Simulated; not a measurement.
CdO (rock salt, Fm-3m) at seven volumes, r²SCAN (plane waves, PAW), scaled uniformly. One row is withheld.

```csv
V (Å³/atom),P (GPa)
11.871,17.48
12.262,10.63
12.653,4.86
13.045,0.00
13.436,-4.09
13.827,?
14.219,-10.44
```

Q: Fit the shown pressures and predict the withheld one.

A: P = (3/2)B₀(x^(7/2) − x^(5/2))[1 + (3/4)(B′ − 4)(x − 1)] with x = (V₀/V)^(2/3). Least squares on the six rows gives V₀ = 13.045 Å³/atom, B₀ = 148 GPa, B′ = 4.71. At V = 13.827, x = 0.9619 and P = -7.51 GPa. The run itself gave -7.54 GPa.

The cell was relaxed with r²SCAN under the symmetry of its start; phonons on a q-mesh show no instability.

Potentials: the earlier of the program's two PAW sets.
